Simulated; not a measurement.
Level of theory: DFT, LDA, scalar-relativistic, no spin polarisation; plane waves to 420 eV with PAW datasets, 10×10×10 k-mesh, Gaussian smearing of 0.05 eV. The datasets are the program's generated set soft_2.

The calculation on XPb3, where X is one element, gave:

- Space group: I4/mmm (No. 139)
- Conventional cell: a = 4.597 Å, b = 4.597 Å, c = 10.593 Å, α = 90.00°, β = 90.00°, γ = 90.00°
- Volume: 27.98 Å³/atom
- Band gap: zero (metallic)
- Density of states at the Fermi level: 0.73 states/(eV·atom)
- f electrons (orthogonalised atomic orbitals): X 0.55
- Formation energy from the elements (0 K, uncorrected): -0.23 eV/atom
- Bulk modulus (Birch–Murnaghan): 69 GPa
- Pressure derivative B0′: 4.6

Sites: X on 2a, Pb on 2b, Pb on 4d.

Task: Which element is X?
A. Th
B. Ac
C. Ra
D. Pa

Result: A. X is Th, so the compound is ThPb3.

This is a trial structure; measured cells of the compound in the Crystallography Open Database are in space group Pm-3m.

For elements this heavy, spin–orbit coupling would shift levels and gaps; it isn't included here.

Wall time of the runs with 4 atoms in the input, where recorded: LDA fixed-volume relaxation (4 runs), 28 to 31 s each; LDA single point, 51 s. They ran on 4 threads (processor not recorded). The times give a sense of scale, and aren't a controlled comparison. The program was a development build.
